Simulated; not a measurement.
TiO:
```cif
data_OTi
_chemical_formula_sum 'Ti1 O1'
_space_group_name_H-M_alt 'P 1'
_space_group_IT_number 1
_cell_length_a 3.00985
_cell_length_b 3.00985
_cell_length_c 3.00985
_cell_angle_alpha 60.000
_cell_angle_beta 60.000
_cell_angle_gamma 60.000
loop_
_space_group_symop_operation_xyz
  'x, y, z'
loop_
_atom_site_label
_atom_site_type_symbol
_atom_site_fract_x
_atom_site_fract_y
_atom_site_fract_z
_atom_site_occupancy
Ti1 Ti 0.00000 0.00000 0.00000 1
O1 O 0.50000 0.50000 0.50000 1
```

This is the r²SCAN-relaxed structure.

Question: All from r²SCAN (plane waves, PAW), unless another level is named. Estimate the electronic character.

Answer: metallic (no gap).

Question: What about the formation energy from the elements (no fitted shifts)?

Answer: -2.47 eV/atom.

Question: And the density of states at the Fermi level?

Answer: 0.60 states/eV per atom (mean over ±0.08 eV).

Space group Fm-3m (rock salt). The workflow started from an entry of the Crystallography Open Database (COD), which files this formula under 2 space groups. Its standing as an ambient phase is unchecked. The r²SCAN relaxation kept the symmetry of its start; of distortions, only those at the zone centre were tested. The run is not spin-polarised. Without spin polarisation and U, an open-shell compound can come out a false metal. The references are the lowest solids computed at this level, not always the standard phases (solids in place of the gases).

Potentials: the later of the program's two PAW sets.
